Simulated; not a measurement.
Ti₂F₂N:
```xyz
5
Lattice="3.0611 0.0000 0.0000 -1.5306 2.6510 0.0000 0.0000 0.0000 36.0000" Properties=species:S:1:pos:R:3 pbc="T T F"
F      0.0000     1.7673    15.6871
Ti     1.5306     0.8837    16.9347
N      0.0000     0.0000    18.0000
Ti     0.0000     1.7673    19.0653
F      1.5306     0.8837    20.3129
```
The layer is periodic in x and y and isolated along z.

Relaxed with PBE. Special points in fractions of this cell's reciprocal vectors: Γ (0.000, 0.000, 0.000); M (0.500, 0.000, 0.000); K (0.333, 0.333, 0.000).

Problem. List the band energies nearest the Fermi level at these points for PBE in a plane-wave PAW code.

Solution. In eV from the Fermi level; about four levels below and three above (degenerate sets whole), none deeper than 8.9 eV; points with the same levels are listed once.

```csv
k,below,above
Γ,-4.87 -4.87 -0.67 -0.67,0.13 1.34 1.34 1.34
M,-6.03 -5.23 -5.22 -2.25,1.21 1.23 1.63
K,-6.04 -6.04 -5.32 -0.09,0.03 0.03 1.70 1.70
```

Space group P-3m1 (M2XT2 MXene (fcc sites)-type). The layer was typed in or built on a layer type; whether it exists free-standing was not checked. The PBE relaxation kept the symmetry of its start; its stability against distortions is not shown here. The workflow began spin-polarised and lost its moments. The compound may be a true metal, but semilocal functionals without U, or a wrong spin order, can also close a gap.

Potentials: the later of the program's two PAW sets.
